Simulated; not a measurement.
**CuF, a known structure type with other elements, at an estimated volume**

```yaml
crystal:
  lattice:
    - [2.82369, 0.00000, 0.00000]
    - [0.00000, 2.82369, 0.00000]
    - [0.00000, 0.00000, 2.82369]
  atoms:
    - { symbol: F, position: [0.00000, 0.00000, 0.00000] }
    - { symbol: Cu, position: [0.50000, 0.50000, 0.50000] }
```

Method: PBE, no spin polarisation; PAW, plane waves to 420 eV, 12×12×12 Γ-centred mesh, fermi-dirac occupations (width 0.1 eV), atoms fixed.

**Electronic structure.** It is a metal, with about 0.48 states/eV a cell as the mean within 0.25 eV of the Fermi level, mostly Cu d (84 %).
**Stress.** The pressure is -2.6 GPa (compression positive), so with the atoms held at these fractions the cell would first shrink.
**Charges.** Bader charges in e: Cu +0.74, F -0.74. In the mean Cu gives up most and F takes most.
**Contacts.** F–Cu at 2.45 Å: least valence density 0.19 e/Å³ and ELF 0.06 there. F–F at 2.82 Å: least valence density 0.09 e/Å³ and ELF 0.03 there. Cu–Cu at 2.82 Å: least valence density 0.13 e/Å³ and ELF 0.10 there. Both are smooth PAW fields, read partly inside the augmentation spheres.
**Formation energy.** -0.69 eV an atom against the elements' usual phases (free molecules for gases, crystals otherwise, with no correction for O₂ or N₂), so it is bound against them; other compounds may still compete. Relaxing would lower it.

Origin: a known structure type with other elements, at an estimated volume, so it need not be a known compound.

Time and hardware: the run behind this (2 atoms in its input) needed 16 s on one thread (processor not recorded). The program was a development build.
